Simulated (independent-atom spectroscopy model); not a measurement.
## BaGdCrFeO₆: photoelectron survey

Material: BaGdCrFeO₆, density 5.811 g/cm³ (from a DFT-relaxed cell). Simulated survey. Each area is atoms × Dirac-Hartree-Slater cross section × dipole angular factor (unpolarised light) × TPP-2M mean free path, with flat transmission and tabulated elemental binding energies, so there are no chemical shifts. The TPP-2M gap parameter is set to 0, which shortens the paths if the solid is an insulator. At this photon energy non-dipole terms are ignored and TPP-2M is extrapolated. Listed are full shells bound by more than 14 eV, with kinetic energy above 150 eV and area above 1 % of the strongest (a doublet is listed only if both partners pass the cuts on binding and kinetic energy, and then whole if its stronger partner passes 1 %); Auger lines and the 2s levels of N, O and F are left out, and shallow levels are bands in real solids.

Conditions: photon energy 5414.7 eV, 54.7° between source and analyser.

```
binding energy (eV)  assignment  relative intensity
               14.8    Ba 5p3/2                 2.4
               17.0    Ba 5p1/2                 1.4
               20.0       Gd 5p                 6.3
               30.3       Ba 5s                 1.8
               36.0       Gd 5s                 2.6
               42.2       Cr 3p                 2.4
               52.7       Fe 3p                 3.8
               74.1       Cr 3s                 3.4
               89.9    Ba 4d5/2                 7.6
               91.3       Fe 3s                 4.4
               92.6    Ba 4d3/2                 5.5
              142.6       Gd 4d                29.9
              178.6    Ba 4p3/2                16.6
              192.0    Ba 4p1/2                 9.3
              253.5       Ba 4s                 9.8
              271.0    Gd 4p3/2                27.2
              286.0    Gd 4p1/2                15.1
              378.6       Gd 4s                14.0
              532.0        O 1s                35.8
              574.1    Cr 2p3/2                12.2
              583.8    Cr 2p1/2                 6.5
              696.0       Cr 2s                21.9
              706.8    Fe 2p3/2                18.0
              719.9    Fe 2p1/2                 9.6
              780.5    Ba 3d5/2                38.9
              795.7    Ba 3d3/2                28.0
              844.6       Fe 2s                27.2
             1063.0    Ba 3p3/2                70.3
             1137.0    Ba 3p1/2                38.4
             1189.6    Gd 3d5/2                80.3
             1221.9    Gd 3d3/2                58.1
             1293.0       Ba 3s                34.7
             1544.0    Gd 3p3/2               100.0
             1688.0    Gd 3p1/2                53.0
             1881.0       Gd 3s                41.0
```

Question: How do the shares of the listed intensity compare with the atomic fractions?

Answer: Gd: 51.1 % of the intensity, 10.0 % of the atoms; Ba: 31.6 % of the intensity, 10.0 % of the atoms; Fe: 7.5 % of the intensity, 10.0 % of the atoms; Cr: 5.5 % of the intensity, 10.0 % of the atoms; O: 4.3 % of the intensity, 60.0 % of the atoms. Subshell cross sections and mean free paths differ from peak to peak.
